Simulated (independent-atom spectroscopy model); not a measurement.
## Ion backscattering of Ta₃AlB₈

Material: Ta₃AlB₈, density 10.068 g/cm³ (from a DFT-relaxed cell). Calculated for a thin film: kinematic factor at the mean atomic weight, Rutherford cross section in the laboratory frame with L'Ecuyer screening, area = atoms × cross section. Energy loss, isotope splitting and nuclear resonances are left out, resolution is ideal, and atoms about as light as the ion give no peak.

Conditions: 2 MeV ⁷Li ions, scattering angle 150°.

```csv
energy (keV),assignment,relative intensity,kinematic factor,cross section (b/sr)
108,B,0.48,0.0542,0.0314
740,Al,0.96,0.3699,0.499
1730,Ta,100.0,0.8652,17.4
```

Problem. How do the shares of the listed intensity compare with the atomic fractions?

Solution. Ta: 98.6 % of the intensity, 25.0 % of the atoms; Al: 0.9 % of the intensity, 8.3 % of the atoms; B: 0.5 % of the intensity, 66.7 % of the atoms. The Rutherford cross section grows roughly as Z².
